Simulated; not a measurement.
**NaTaWO6: Electric field gradients**

The cell is a computed structure from the Materials Project (it need not be an observed phase).

Space group Imma (No. 74); a = 7.3804, b = 7.4273, c = 10.4782 Å.

```csv
site,Wyckoff,site symmetry,x,y,z
Na,4b,2/m..,0.5000,0.5000,0.0000
Ta,4c,.2/m.,0.2500,0.2500,0.2500
W,4a,2/m..,0.0000,0.0000,0.0000
O7,16j,1,0.1873,0.9365,0.8790
O9,4e,mm2,0.0000,0.7500,0.0577
O12,4e,mm2,0.0000,0.7500,0.6804
```

One atom of each set is listed; the run and its k-mesh use a cell of 18 atoms with edges of 7.41, 7.41, 7.41 Å.

The numbers come from a DFT calculation (r2SCAN, plane waves and PAW, scalar-relativistic, 500 eV cutoff, Γ-centred 5×5×5 k-points, Fermi–Dirac smearing 0.02 eV).

C_Q = eQV_zz/h, which is 24.18 MHz for Q = 1 b and V_zz = 10²¹ V/m²; η = (V_xx − V_yy)/V_zz.

²³Na: I = 3/2, Q = 104.0 mb; Ta-181: I = 7/2, Q = 3170 mb; ¹⁷O: I = 5/2, Q = -25.58 mb. Q values from Pyykkö, Mol. Phys. 116, 1328 (2018).

```
site  atoms                                                     first shell  V_xx, V_yy, V_zz (10²¹ V/m²)     η  C_Q (MHz)
  Na      2                                              6 O at 2.65–2.67 Å            -0.71, -0.88, 1.59  0.10       4.00
  Ta      2                                              6 O at 1.98–1.99 Å            -0.46, -7.27, 7.73  0.88        592
   W      2                                              6 O at 1.93–1.95 Å           -4.18, -7.49, 11.67  0.28          –
  O7      8  1 W at 1.93 Å, 1 Ta at 1.99 Å, angle 141°; also 1 Na at 2.67 Å            -0.96, -1.17, 2.13  0.10      -1.32
  O9      2                                       2 W at 1.95 Å, angle 144°            -1.88, -2.04, 3.91  0.04      -2.42
 O12      2                 2 Ta at 1.98 Å, angle 137°; also 2 Na at 2.65 Å           -0.032, -0.65, 0.68  0.90     -0.423
```

At O7 and O9 V_zz runs parallel to the line that joins its two neighbours (within 5°) in each case.

W has no stable isotope with a ground-state quadrupole moment in the table, so no C_Q is given.

At this cell the r2SCAN pressure is -7 GPa, so with r2SCAN the cell would shrink if it were relaxed. The entry's cell may itself be off. The largest force is 0.8 eV/Å, so the atoms aren't at the calculated equilibrium and relaxing them would move these values. Without spin–orbit coupling the gradients at and beside Ta and W can be off by some per cent, at some sites by more. With these PAW files V_zz is typically within 2 to 3 % of all-electron values, but misses above 10 % occur on Ta.

The run took 56 s of wall time (56 s of CPU time) and 1.9 GiB at its peak, on 1 thread of Intel Xeon 6975P-C (Granite Rapids) (x86_64; 16 cores open to the job, memory cap 2.5 GiB, no GPU), a shared host with a load of 0.4 a core.
